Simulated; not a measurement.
Profile along the Re–Ru line in Re3Ru (space group Imm2)

Re₃Ru (space group Imm2)

```
Re3Ru
1.0
   -1.36512     4.37874     2.38038
    1.36512    -4.37874     2.38038
    1.36512     4.37874    -2.38038
Re Ru
3 1
Direct
  0.82915   0.32915   0.50000
  0.25250   0.00115   0.25134
  0.74981   0.00115   0.74866
  0.33516   0.33516   0.00000
```

Fields along a shortest Re–Ru line of a (010) plane (2.72 Å), from Re to Ru, interpolated on the slice's grid (step about 0.2 Å). Calculation: PBEsol (plane waves to 420 eV, PAW, scalar-relativistic). k mesh 19×19×19. These are valence fields of a PAW run, semicore shells included where kept as valence: close to a nucleus they are smooth pseudo fields. Re3Ru is run without spin polarisation. Re3Ru was relaxed with its symmetry unable to fall. Spin-orbit coupling is left out, though Re is heavy. This structure of Re3Ru comes from the Materials Project and wasn't matched to a measured cell, so whether it has been observed is unchecked.

| distance from Re (Å) | valence electron density (e/Å³) | electron localisation function |
|---|---|---|
| 0.00 | 6.41 | x |
| 0.27 | 6.94 | x |
| 0.54 | 4.73 | 0.72 |
| 0.82 | 1.58 | 0.44 |
| 1.09 | 0.56 | 0.25 |
| 1.36 | 0.42 | 0.36 |
| 1.63 | 0.57 | 0.27 |
| 1.90 | 1.73 | 0.46 |
| 2.18 | 5.67 | 0.67 |
| 2.45 | 9.43 | x |
| 2.72 | 10.11 | x |

x: too close to a nucleus for the ELF to mean much.

Density on the Re–Ru line (2.72 Å) at its midpoint: 0.42 e/Å³. ELF at that point: 0.36.
